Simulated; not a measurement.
AlRu:
```cif
data_AlRu
_chemical_formula_sum 'Al1 Ru1'
_space_group_name_H-M_alt 'Pm-3m'
_space_group_IT_number 221
_space_group_name_Hall '-P 4 2 3'
_cell_length_a 2.95380
_cell_length_b 2.95380
_cell_length_c 2.95380
_cell_angle_alpha 90.000
_cell_angle_beta 90.000
_cell_angle_gamma 90.000
loop_
_atom_site_label
_atom_site_type_symbol
_atom_site_symmetry_multiplicity
_atom_site_Wyckoff_symbol
_atom_site_fract_x
_atom_site_fract_y
_atom_site_fract_z
_atom_site_occupancy
Al1 Al 1 a 0.00000 0.00000 0.00000 1
Ru1 Ru 1 b 0.50000 0.50000 0.50000 1
```

Relaxed with LDA.

Task: Decompose the optical modes at the zone centre into irreducible representations, and say which are infrared and Raman allowed.

Result: Point group m-3m: Γ_opt = T1u. Infrared: T1u. Raman: none.

Task: Assign frequencies (DFPT, the unnamed program at the LDA level (PAW)).

Result: T1u 325 cm⁻¹.

Symmetry was held in the LDA relaxation; of distortions, only those at the zone centre were tested. No spin polarisation was allowed. As this level gives no gap, phonon frequencies hold no LO–TO term and depend on the k-mesh and smearing (Fermi–Dirac, 0.1 eV here).

Potentials: the earlier of the program's two PAW sets. The files were generated under PBE; for other functionals the program regenerates the frozen cores, and for LDA and PBEsol the local potential too.
